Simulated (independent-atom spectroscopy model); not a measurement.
# Electron backscattering and penetration of Li₃Co₂Si₂O₈

Material: Li₃Co₂Si₂O₈, density 3.088 g/cm³ (from a DFT-relaxed cell). Monte Carlo simulation with 6000 electron tracks, free-atom Dirac elastic cross sections and the Joy-Luo stopping power; no straggling, secondaries or channelling.

Beam tilt 60° from the normal.

```tsv
beam (keV)	backscatter coefficient	mean exit energy / beam energy	depth holding 99 % of tracks (nm)	median deposition depth (nm)	radius holding 90 % of exits (nm)
5	0.38	0.70	240	61	180
15	0.39	0.72	1500	410	1100
50	0.39	0.73	12000	3400	8900
```

Run: 1.4 s of CPU time on 1 thread of Intel(R) Xeon(R) Processor @ 2.60GHz (shared host), peak memory 0.87 GiB.
